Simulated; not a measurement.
Input:

CaCl2:
```yaml
crystal:
  lattice:
    - [6.25089, 0.00000, 0.00000]
    - [0.00000, 6.48751, 0.00000]
    - [0.00000, 0.00000, 4.15601]
  atoms:
    - { symbol: Ca, position: [0.50000, 0.50000, 0.50000] }
    - { symbol: Ca, position: [0.00000, 0.00000, 0.00000] }
    - { symbol: Cl, position: [0.77271, 0.16785, 0.50000] }
    - { symbol: Cl, position: [0.22729, 0.83215, 0.50000] }
    - { symbol: Cl, position: [0.27271, 0.33215, 0.00000] }
    - { symbol: Cl, position: [0.72729, 0.66785, 0.00000] }
```

This is the r²SCAN-relaxed structure.

All from r²SCAN (plane waves, PAW), unless another level is named. Estimate the Bader charges.

Ca +1.62, Cl -0.81 e.

Space group Pnnm. The first step of the workflow began from a Materials Project structure, measured or hypothetical; the Crystallography Open Database files this formula in space group No. 58, but the cells were not matched. Its standing as an ambient phase is unchecked. The r²SCAN relaxation kept the symmetry of its start; whether a distortion lowers the energy is not shown.

Potentials: the later of the program's two PAW sets.
